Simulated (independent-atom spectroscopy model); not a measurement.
**Photoelectron survey of ThS**

Material: ThS, density 9.561 g/cm³ (from a cell in the Crystallography Open Database). Peak areas are calculated for a homogeneous solid (computed cross sections, dipole angular factors, TPP-2M paths, tabulated binding energies of the elements, no chemical shifts). The TPP-2M gap parameter is set to 0, which shortens the paths if the solid is an insulator. Listed are full shells bound by more than 14 eV, with kinetic energy above 150 eV and area above 1 % of the strongest (a doublet is listed only if both partners pass the cuts on binding and kinetic energy, and then whole if its stronger partner passes 1 %); Auger lines and the 2s levels of N, O and F are left out, and shallow levels are bands in real solids.

Conditions: photon energy 1253.6 eV, 45° between source and analyser.

```
binding energy (eV)  assignment  relative intensity
               16.6    Th 6p3/2                 1.5
               24.5    Th 6p1/2                0.51
               85.4    Th 5d5/2                12.8
               92.5    Th 5d3/2                 8.9
              162.5     S 2p3/2                 5.5
              163.6     S 2p1/2                 2.8
              182.0    Th 5p3/2                 7.7
              229.0    Th 5p1/2                 2.2
              230.9        S 2s                 5.2
              290.0       Th 5s                 2.3
              333.1    Th 4f7/2               100.0
              342.4    Th 4f5/2                77.7
              675.2    Th 4d5/2                40.5
              712.1    Th 4d3/2                26.1
```
